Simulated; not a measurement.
ScRu (CsCl type), relaxed with PBE (plane waves, PAW): a = 3.211 Å, b = 3.211 Å, c = 3.211 Å, α = 90.00°, β = 90.00°, γ = 90.00°.

```
Property              Value
--------------------  -----
ΔH_f (eV/atom)        -0.51
B₀ by P(V) fit (GPa)    141
```

The same phase is relaxed and computed with PBEsol in the same code. What are the cell and these values now?

a = 3.167 Å, b = 3.167 Å, c = 3.167 Å, α = 90.00°, β = 90.00°, γ = 90.00°.

* **ΔH_f (eV/atom)**: -0.50
* **B₀ by P(V) fit (GPa)**: 155

Standing as an ambient phase not checked: ScRu, CsCl type. All cells were relaxed under the symmetry of their starts (and spin orders); stability against distortions was not tested throughout. Rows with no word on spin ran without spin polarisation. Scalar-relativistic: spin–orbit coupling is off unless named, which matters more the heavier the elements.

Potentials: the later of the program's two PAW sets.

The program is a plane-wave DFT code.

Formation energies count from the lowest solids of the elements computed at the same level, not from gases.
